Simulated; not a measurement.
La₃In:
```yaml
crystal:
  lattice:
    - [5.07767, 0.00000, 0.00000]
    - [0.00000, 5.07767, 0.00000]
    - [0.00000, 0.00000, 5.07767]
  atoms:
    - { symbol: La, position: [0.50000, 0.50000, 0.00000] }
    - { symbol: La, position: [0.00000, 0.50000, 0.50000] }
    - { symbol: La, position: [0.50000, 0.00000, 0.50000] }
    - { symbol: In, position: [0.00000, 0.00000, 0.00000] }
```

Relaxed with PBE. Special points in fractions of this cell's reciprocal vectors: Γ (0.000, 0.000, 0.000); X (0.000, 0.500, 0.000); M (0.500, 0.500, 0.000); R (0.500, 0.500, 0.500).

### Question
List the band energies nearest the Fermi level at these points for PBE with spin–orbit coupling in a plane-wave PAW code.

### Answer
In eV from the Fermi level; about four levels below and three above (degenerate sets whole), none deeper than 8.9 eV; points with the same levels are listed once.

| k | below | above |
|---|---|---|
| Γ | -0.82 -0.82 -0.81 -0.81 -0.81 -0.81 | 0.69 0.69 0.87 0.87 0.87 0.87 |
| X | -0.62 -0.62 -0.52 -0.52 | 0.61 0.61 1.05 1.05 |
| M | -1.27 -1.27 0.00 0.00 | 0.02 0.02 0.26 0.26 |
| R | -1.07 -1.07 -1.07 -1.07 -1.06 -1.06 | 0.27 0.27 0.27 0.27 0.27 0.27 |

Space group Pm-3m (Cu3Au type). The first step of the workflow began from a Materials Project structure, measured or hypothetical; the Crystallography Open Database files this formula in space group No. 221, but the cells were not matched. Whether it is the stable phase at ambient conditions was not checked. Symmetry was held in the PBE relaxation; of distortions, only those at the zone centre were tested.

Potentials: the later of the program's two PAW sets.
